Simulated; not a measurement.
Hf$_{2}$CO$_{2}$ as a free-standing sheet: computed properties

Hf$_{2}$CO$_{2}$:
```yaml
crystal:
  lattice:
    - [3.27420, 0.00000, 0.00000]
    - [-1.63710, 2.83554, 0.00000]
    - [0.00000, 0.00000, 36.00000]
  atoms:
    - { symbol: O, position: [0.33333, 0.66667, 0.43574] }
    - { symbol: Hf, position: [0.66667, 0.33333, 0.46169] }
    - { symbol: C, position: [0.00000, 0.00000, 0.50000] }
    - { symbol: Hf, position: [0.33333, 0.66667, 0.53831] }
    - { symbol: O, position: [0.66667, 0.33333, 0.56426] }
```
The layer is periodic in x and y and isolated along z.

Method: the unnamed program at the PBE level (PAW). Lattice and atoms are relaxed at this level; other levels are named.

Structure:

```
Quantity                                    Result
-------------------------------------  -----------
In-plane lattice                       a = 3.274 Å
Distance between the outermost nuclei       4.63 Å
```

Electronic structure:

```
Quantity                                                                                        Result
--------------------------------------------------------------------  --------------------------------
Band gap                                                                            0.99 eV (indirect)
Valence-band maximum                                                                              at Γ
Conduction-band minimum                                                                           at M
Ionisation potential (Kohn–Sham)                                                               5.34 eV
Electron affinity (Kohn–Sham)                                                                  4.35 eV
Electron effective mass, in the valley at M                             0.25 along x, 2.1 along y (mₑ)
Hole effective mass, in the valley at Γ                               band 1: 0.43 mₑ; band 2: 0.18 mₑ
Electron effective mass with spin–orbit coupling, in the valley at M    0.25 along x, 2.1 along y (mₑ)
Hole effective mass with spin–orbit coupling, in the valley at Γ                               0.25 mₑ
Gap with spin–orbit coupling                                                                   0.95 eV
```

Space group P-3m1 (M2XT2 MXene (fcc sites)-type). The layer was typed in or built on a layer type; whether it exists free-standing was not checked. The PBE relaxation kept the symmetry of its start; whether a distortion lowers the energy is not shown. No spin polarisation was allowed. Spin–orbit coupling is left out wherever it is not named.

Potentials: the later of the program's two PAW sets.
